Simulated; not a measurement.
Question: CoSn in space group P6/mmm (No. 191; Co on 3f, Sn on 1a, Sn on 2d) is relaxed with PBEsol in a plane-wave PAW code. What lattice parameters of the conventional cell result?

Answer: a = 5.219 Å, c = 4.170 Å.

The cell was relaxed with PBEsol under the symmetry of its start. The workflow began spin-polarised and lost its moments. Axis ratios of metals converge slowly with the k-mesh, so a and c are less sure than the volume. Scalar-relativistic: spin–orbit coupling is off unless named, which matters more the heavier the elements.

Potentials: the later of the program's two PAW sets.
